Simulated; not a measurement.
The relaxed structure here is a generated cell of Hf: the first start was made by placing the elements on the sites of a structure type, and the end was not matched to a known phase here, so it may be hypothetical. Known forms of Hf include space group No. 194.

The end point of a relaxation of Hf. Level of theory: r2SCAN (plane waves to 500 eV, PAW, scalar-relativistic).

```
CELL_PARAMETERS angstrom
     -3.55290     3.55290     3.55290
      3.55290    -3.55290     3.55290
      3.55290     3.55290    -3.55290
ATOMIC_POSITIONS crystal
  Hf 0.45422 0.45422 0.45422
  Hf 0.50000 0.00000 0.04578
  Hf 0.00000 0.04578 0.50000
  Hf 0.04578 0.50000 0.00000
  Hf 0.95422 0.95422 0.95422
  Hf 0.50000 0.00000 0.54578
  Hf 0.00000 0.54578 0.50000
  Hf 0.54578 0.50000 0.00000
```

**Question.** Determine the symmetry and give the standard cell with its independent sites.

**Answer.** Space group I-43d (No. 220); a = b = c = 7.1058 Å, α = β = γ = 90.00°

```
atom  site  symmetry       x       y       z
----  ----  --------  ------  ------  ------
Hf     16c       .3.  0.2271  0.2271  0.2271
```

This is the AFLOW prototype A_cI16_220_c (as in Li).

**Question.** Give the shortest distances between elements (the closest pairs, up to four, under 3.6 Å).

**Answer.** Hf–Hf 3.08 Å.

```json
{
  "volume_per_atom": "22.42 Å³",
  "band_gap": "no gap (metallic)",
  "Density of states at the Fermi level": "about 1.4 states/eV/atom (0.05 eV Fermi–Dirac broadening, 9×9×9 k-mesh)"
}
```

No spin polarisation in the result.

The run could not lose the symmetry of its start, so the end can be a saddle point.
